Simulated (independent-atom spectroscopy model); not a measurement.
## Ion backscattering of TiFe₂O₄

Material: TiFe₂O₄, density 4.763 g/cm³ (from a cell in the Crystallography Open Database). Calculated for a thin film: kinematic factor at the mean atomic weight, Rutherford cross section in the laboratory frame with L'Ecuyer screening, area = atoms × cross section. Energy loss, isotope splitting and nuclear resonances are left out, resolution is ideal, and atoms about as light as the ion give no peak.

Conditions: 3 MeV ⁷Li ions, scattering angle 150°.

```tsv
energy (keV)	assignment	relative intensity	kinematic factor	cross section (b/sr)
515	O	13.4	0.1716	0.0653
1729	Ti	35.5	0.5762	0.691
1872	Fe	100.0	0.6241	0.975
```

Q: How do the shares of the listed intensity compare with the atomic fractions?

A: Fe: 67.2 % of the intensity, 28.6 % of the atoms; Ti: 23.8 % of the intensity, 14.3 % of the atoms; O: 9.0 % of the intensity, 57.1 % of the atoms. The Rutherford cross section grows roughly as Z².
